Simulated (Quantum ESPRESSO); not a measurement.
Electric field gradients in CO₂

```yaml
crystal:
  lattice:
    - [10.99467, 0.00000, 0.00000]
    - [0.00000, 3.76682, 0.00000]
    - [0.00000, 0.00000, 5.58326]
  atoms:
    - { symbol: C, position: [0.66376, 0.23728, 0.10228] }
    - { symbol: C, position: [0.33624, 0.76272, 0.60228] }
    - { symbol: C, position: [0.83624, 0.73728, 0.60228] }
    - { symbol: C, position: [0.16376, 0.26272, 0.10228] }
    - { symbol: O, position: [0.56542, 0.32771, 0.04862] }
    - { symbol: O, position: [0.43458, 0.67229, 0.54862] }
    - { symbol: O, position: [0.93458, 0.82771, 0.54862] }
    - { symbol: O, position: [0.06542, 0.17229, 0.04862] }
    - { symbol: O, position: [0.76255, 0.14674, 0.15710] }
    - { symbol: O, position: [0.23745, 0.85326, 0.65710] }
    - { symbol: O, position: [0.73745, 0.64674, 0.65710] }
    - { symbol: O, position: [0.26255, 0.35326, 0.15710] }
```
The cell comes from the Materials Project (a computed structure). It is CO2 in Pna2₁; whether this form has been observed was not checked. Stability against distortions was not tested. Forces on the atoms reach 0.54 eV/Å at this level.

Computed: field gradients by the PAW reconstruction of the field gradient on a scalar-relativistic PBE ground state (a modified build of Quantum ESPRESSO, JTH datasets), 22.5 Ha, k-mesh 2×6×4 through Γ.

| site | site symmetry | Vzz (a.u.) | η_Q | ∣C_Q∣ (MHz) |
|---|---|---|---|---|
| C (atoms 1, 2, 3, 4) | 1 | -0.509 | 0.01 | – |
| O1 (atoms 5, 6, 7, 8) | 1 | 0.696 | 0.06 | 4.19 (¹⁷O) |
| O2 (atoms 9, 10, 11, 12) | 1 | 0.767 | 0.03 | 4.62 (¹⁷O) |

Quadrupole moments taken as inputs (sizes, barn, from the tables of PySCF and pymatgen): ¹⁷O 0.0256.

Convention: |Vzz| is the largest principal value, η_Q = (Vxx − Vyy)/Vzz, |C_Q| = |eQVzz/h|. Cores are frozen. Against all-electron runs on small test molecules, this scheme's |Vzz| missed by +9 % on C, −2 to +6 % on O. The structure is static (0 K, no zero-point motion).
